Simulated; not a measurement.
In the unnamed program at the LDA level (PAW), MgRh in the CsCl type structure (Pm-3m) relaxes to a = 3.048 Å. Against the elements it lies at -40 kJ/mol of atoms, with no fitted shifts.

Electronic character: metallic (no gap).

An equation-of-state fit gives a bulk modulus of 140 GPa. The relaxed-ion elastic constants in GPa are C11 = 199, C12 = 110, C44 = 87.2. The elastic constants imply a Debye temperature near 411 K. The highest mode at Γ lies at 293 cm⁻¹.

The workflow started from a Materials Project entry (that database holds measured and hypothetical structures alike); the Crystallography Open Database files this formula in space group No. 221, but the cells were not matched. Whether it is the stable phase at ambient conditions was not checked. The cell was relaxed with LDA under the symmetry of its start; of distortions, only those at the zone centre were tested. No spin polarisation was allowed. As this level gives no gap, shear constants depend on the k-mesh and smearing (Fermi–Dirac, 0.1 eV here). As this level gives no gap, phonon frequencies hold no LO–TO term and depend on the k-mesh and smearing (Fermi–Dirac, 0.1 eV here). The references are the lowest solids computed at this level, not always the standard phases. Scalar-relativistic: spin–orbit coupling is off unless named, which matters more the heavier the elements.

Potentials: the later of the program's two PAW sets.
